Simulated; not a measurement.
Y$_{2}$C:
```yaml
crystal:
  lattice:
    - [3.57401, 0.00000, 0.00000]
    - [-1.78701, 3.09519, 0.00000]
    - [0.00000, 0.00000, 32.00000]
  atoms:
    - { symbol: Y, position: [0.66667, 0.33333, 0.45821] }
    - { symbol: C, position: [0.00000, 0.00000, 0.50000] }
    - { symbol: Y, position: [0.33333, 0.66667, 0.54179] }
```
Free-standing layer in the xy plane with vacuum along z and no interaction between images.

Relaxed with r²SCAN+D4.

### Question
All from the unnamed program at the r²SCAN+D4 level (PAW), unless another level is named. Give the electronic character.

### Answer
metallic.

### Question
Give the work function.

### Answer
3.97 eV.

Space group P-3m1 (1T M2X-type). The layer was typed in or built on a layer type; whether it exists free-standing was not checked. Symmetry was held in the r²SCAN+D4 relaxation; whether a distortion lowers the energy is not shown. The run is spin-polarised and ended with a small net moment of 0.15 μB per cell; whether another magnetic state lies lower is not shown. Other orbital occupations within this spin state were not tried.

Potentials: the later of the program's two PAW sets.
